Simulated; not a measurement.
Input for the program (plane-wave DFT, PAW):

```yaml
crystal:
  lattice:
    - [1.5252283894, 0.8805910213, 8.3807067251]
    - [-1.5252283894, 0.8805910213, 8.3807067251]
    - [0.0, -1.7611820424, 8.3807067251]
  atoms:
    - { symbol: Al, position: [0.3713390742, 0.3713390742, 0.3713390742] }
    - { symbol: Al, position: [0.6286609258, 0.6286609258, 0.6286609258] }
    - { symbol: Ag, position: [0.8710011332, 0.8710011332, 0.8710011332] }
    - { symbol: Ag, position: [0.1289988668, 0.1289988668, 0.1289988668] }
basis:
  ecutwfc: 420
kpoints:
  mp_grid: { grid: [18, 18, 18] }
hamiltonian:
  xc: pbe
scf:
  occupations: { method: gaussian, width: 0.1 }
output:
  forces: true
  stress: true
  eigenvalues: true
```

Command:
```bash
dft run input.yaml --threads 1 --pin off --max-ram 1331MiB --backend cpu --events-out ev --progress --plain --runs-dir out
```

The calculation used an electronic-structure code, DFT PBE, scalar-relativistic, plane waves, PAW.

From the run's log, abridged (iterations and final results):

```
SCF iter   1: F=—  HF=-16255.539521 eV  |F-HF|=—  |Δ(HF+E_count)|=         —  Δρ=2.49e-3  dr2=2.57e-2  ethr=1.77e-3  ⟨swp⟩=5.7  Hψ=62878  notcnv=0
SCF iter   2: F=—  HF=-16255.538802 eV  |F-HF|=—  |Δ(HF+E_count)|=   7.19e-4  Δρ=1.35e-3  dr2=9.62e-3  ethr=5.83e-5  ⟨swp⟩=1.0  Hψ=20300  notcnv=0
SCF iter   3: F=—  HF=-16255.537739 eV  |F-HF|=—  |Δ(HF+E_count)|=   1.06e-3  Δρ=6.13e-4  dr2=1.29e-3  ethr=2.19e-5  ⟨swp⟩=1.5  Hψ=15621  notcnv=0
SCF iter   4: F=—  HF=-16255.537599 eV  |F-HF|=—  |Δ(HF+E_count)|=   1.39e-4  Δρ=1.97e-4  dr2=5.74e-5  ethr=2.94e-6  ⟨swp⟩=1.8  Hψ=15910  notcnv=0
SCF iter   5: F=—  HF=-16255.537617 eV  |F-HF|=—  |Δ(HF+E_count)|=   1.73e-5  Δρ=6.19e-5  dr2=2.49e-6  ethr=1.31e-7  ⟨swp⟩=2.6  Hψ=23216  notcnv=0
SCF iter   6: F=—  HF=-16255.537616 eV  |F-HF|=—  |Δ(HF+E_count)|=   2.08e-7  Δρ=1.82e-5  dr2=4.79e-7  ethr=5.65e-9  ⟨swp⟩=2.5  Hψ=25977  notcnv=0
SCF iter   7: F=-16255.537616 eV  HF=-16255.537616 eV  |F-HF|=1.22e-8  |Δ(HF+E_count)|=   9.14e-8  Δρ=4.34e-6  dr2=1.75e-8  ethr=2.27e-10  ⟨swp⟩=6.7  Hψ=61296  notcnv=0
SCF 1 converged in 7 iterations: F = -16255.537616 eV  dr2 = 1.75e-8
SCF converged after 7 iterations
Free energy (F): -16255.537616 eV
Harris-Foulkes:  -16255.537616 eV  (|F-HF|=1.22e-8)
Internal energy: -16255.531436 eV  (E = F + TS)
E sigma→0 (E₀):  -16255.534526 eV
Entropy (-TS):   -0.006181 eV (-1.545 meV/atom)
Fermi energy:    12.733817 eV
--- Per-component energies (eV) ---
  E_band       = -610.231419
  E_kinetic    = 1101.453094
  E_local      = -9877.969930  (includes V_loc(G=0)·N_el)
  E_nonlocal   = 179.687232
  E_hartree    = 4672.205967
  E_xc         = -450.324465
  E_vxc        = -529.291594  (∫ρ·V_xc dr)
  E_paw        = -8737.633946  (= ΣΔE_a)
  E_vpaw       = -828.508455  (= ΣTr[D̂ρ^β])
  E_aug_tail   = 0.000618  (compensation charges beyond the density's cutoff)
  E_ewald      = -3142.950005
  E_smearing   = -0.006181  (= −TS)
--- Forces (eV/Å), atoms counted from 1 ---
  atom   1  Al     0.00000000     0.00000000     1.59975816
  atom   2  Al     0.00000000     0.00000000    -1.59975816
  atom   3  Ag     0.00000000     0.00000000     2.93927963
  atom   4  Ag     0.00000000     0.00000000    -2.93927963
--- Stress (GPa, compression-positive) ---
        3.219270       0.000000       0.000000
        0.000000       3.219270       0.000000
        0.000000       0.000000      15.426790
  P = ⅓ Tr σ = 7.2884 GPa (72.884 kbar)
--- Band table (eV; the first three rows and the last of 580) ---
  k-point 0: bands = ["-79.6853", "-79.6444", "-43.3038", "-43.1194", "-43.1194", "-43.0872", "-43.0490", "-43.0490", "2.4674", "5.5706", "5.6159", "6.2072", "7.1349", "7.1349", "7.3926", "7.3926", "8.1833", "8.6165", "8.6165", "9.2724", "9.2724", "11.5826", "14.0680", "21.1239", "21.1239", "22.1842", "22.1842"]
  k-point 1: bands = ["-79.6849", "-79.6445", "-43.3029", "-43.1263", "-43.1204", "-43.0833", "-43.0505", "-43.0490", "2.5329", "5.5840", "5.7236", "6.2247", "7.1446", "7.1526", "7.3651", "7.4284", "8.1914", "8.5964", "8.6159", "9.1794", "9.2806", "11.7403", "14.1319", "20.1253", "20.5672", "21.9939", "22.6810"]
  k-point 2: bands = ["-79.6837", "-79.6449", "-43.3003", "-43.1413", "-43.1232", "-43.0768", "-43.0545", "-43.0491", "2.7285", "5.6921", "5.9601", "6.2707", "7.1691", "7.1891", "7.3236", "7.5327", "8.1928", "8.5262", "8.6223", "9.0168", "9.3009", "12.1275", "14.3250", "18.4876", "19.7852", "21.5250", "21.9179"]
  k-point 579: bands = ["-79.6853", "-79.6444", "-43.3038", "-43.1194", "-43.1194", "-43.0872", "-43.0490", "-43.0490", "2.5693", "4.5219", "6.0482", "7.1347", "7.1347", "7.2695", "7.3926", "7.3926", "8.6164", "8.6164", "8.8788", "9.2015", "9.2729", "9.2729", "16.7131", "19.0756", "21.1249", "21.1249", "22.1151"]
```

The run converged.

The PBE single point behind this (4 atoms in its input) took 86 s of wall time on one thread (processor not recorded). The program was a development build.
